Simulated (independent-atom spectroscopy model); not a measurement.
Simulated for a thin foil from relativistic binary-encounter-Bethe cross sections with tabulated yields, Coster-Kronig feeding and branching; no absorption or detector response. Only a fixed set of main lines is modelled (Kα, Kβ; from Sc Lℓ, Lη, Lα, Lβ1-4,6,15, Lγ1-3; from Gd Mα and Mβ, which are rough), and Siegbahn partners within 80 eV are merged at their weighted mean. Lines under 0.5 % are left out. Conditions: 200 keV beam, spectrum up to 40 keV.

Q: Every element of the compound shows at least one peak. Which elements are present, and in what ratio?

```csv
energy (keV),relative intensity
0.743,6.7
0.760,1.7
0.851,90.5
0.868,24.9
0.940,4.8
1.037,4.9
1.068,1.9
1.188,100.0
1.219,42.3
1.254,76.3
1.291,5.5
7.472,97.0
8.265,13.1
9.876,84.0
10.980,12.0
```

In this model the signal per atom, relative to the largest, is 0.970 for the peak at 7.472, 1.00 for the peak at 1.188, 0.763 for the peak at 1.254.

A: MgNiGe. Assignments: 0.743 Ni Lℓ, 0.760 Ni Lη, 0.851 Ni Lα1,2, 0.868 Ni Lβ1, 0.940 Ni Lβ3,4, 1.037 Ge Lℓ, 1.068 Ge Lη, 1.188 Ge Lα1,2, 1.219 Ge Lβ1, 1.254 Mg Kα1,2, 1.291 Ge Lβ3,4, 7.472 Ni Kα1,2, 8.265 Ni Kβ1,3, 9.876 Ge Kα1,2, 10.980 Ge Kβ1,3. Intensity over signal per atom gives Ni 97.0/0.970 ≈ 100, Ge 100.0/1.00 ≈ 100, Mg 76.3/0.763 ≈ 100, in the ratio 1 : 1 : 1.
